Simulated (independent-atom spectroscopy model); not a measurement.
## X-ray reflectivity of B₄C / Ti / GaAs

Simulated: specular X-ray reflectivity by Parratt recursion with Névot-Croce roughness and Henke factors; no beam divergence or background; θ is the grazing angle of incidence, not 2θ. Photon energy 8047.8 eV; layers from the top.

```csv
layer,density (g/cm³),thickness (nm),roughness of its top (nm)
B₄C,2.39,52.4,0.73
Ti,4.08,36.8,0.42
GaAs,5.32,substrate,0.97
```

```
θ (°)  log₁₀ R
 0.06     0.00
 0.07     0.00
 0.08     0.00
 0.09     0.00
  0.1     0.00
 0.11     0.00
 0.12     0.00
 0.13     0.00
 0.14     0.00
 0.15     0.00
 0.16     0.00
 0.17     0.00
 0.18     0.00
 0.19     0.00
  0.2     0.00
 0.21     0.00
 0.22    -0.01
 0.23    -0.32
 0.24    -0.06
 0.25    -0.11
 0.26    -0.41
 0.27    -0.29
 0.28    -0.30
 0.29    -0.64
  0.3    -0.99
 0.31    -1.17
 0.32    -1.10
 0.33    -1.24
 0.34    -1.19
 0.35    -1.25
 0.36    -1.72
 0.37    -2.57
 0.38    -1.80
 0.39    -1.62
  0.4    -1.71
 0.41    -1.79
 0.42    -1.88
 0.43    -2.23
 0.44    -3.47
 0.45    -2.46
 0.46    -1.98
 0.47    -1.91
 0.48    -2.07
 0.49    -2.37
  0.5    -2.68
 0.51    -3.13
 0.52    -4.34
 0.53    -2.80
 0.54    -2.33
 0.55    -2.20
 0.56    -2.31
 0.57    -2.67
 0.58    -3.44
 0.59    -4.04
  0.6    -3.42
 0.61    -3.09
 0.62    -2.79
 0.63    -2.60
 0.64    -2.59
 0.65    -2.81
```

The reflectivity stays below one half from 0.29° on. Away from its ends the grid shows 8 minima deeper than 0.02 in log₁₀ R, and log₁₀ R is -2.8 at 0.65°.
